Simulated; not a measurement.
# How the vibrations of NbB$_{2}$ change with volume

Theory: DFT LDA, scalar-relativistic, plane waves, PAW. Settings: 420 eV plane-wave cutoff, Γ-centred 18×18×14 mesh, Fermi-Dirac smearing of 0.15 eV. No spin polarisation. Phonons by linear response, acoustic sum rule imposed.

The cell, relaxed at this level:
```
Nb B
1.0
     3.07426    0.00000    0.00000
    -1.53713    2.66239    0.00000
     0.00000    0.00000    3.27849
Nb B
1 2
Direct
  0.00000 0.00000 0.00000
  0.33333 0.66667 0.50000
  0.66667 0.33333 0.50000
```

In a metal, frequencies depend on the k mesh and the smearing, soft modes most.

Cells at 0.98 and 1.02 times the equilibrium volume were relaxed in shape and atoms as far as symmetry leaves them free; γ = −d ln ν / d ln V, modes matched by rank.

(1) Give the optical frequencies at Γ (cm⁻¹) at the three volumes and the mode Grüneisen parameters.

(2) What pressures hold the two strained cells, and what bulk modulus follows?

## Answers

(1)
```json
{"0.98 V": "449", "V": "434", "1.02 V": "418", "γ": "1.78", "degeneracy": "2"}
{"0.98 V": "514", "V": "493", "1.02 V": "473", "γ": "2.05", "degeneracy": "1"}
{"0.98 V": "578", "V": "564", "1.02 V": "551", "γ": "1.20", "degeneracy": "1"}
{"0.98 V": "839", "V": "815", "1.02 V": "791", "γ": "1.46", "degeneracy": "2"}
```

(2) 6.55 GPa at 0.98 V and -5.93 GPa at 1.02 V, so B = −dP/d ln V ≈ 312 GPa.

Wall-clock times, where recorded: LDA cell relaxation (3 atoms), 22 s; LDA fixed-volume relaxation (2 runs, 3 atoms), 22 to 23 s each; LDA phonon run (3 runs), 84 to 89 s each. They ran on one thread of Arm Neoverse V2. Each time covers all that its run computed. The hosts were shared, and the program was a development build.
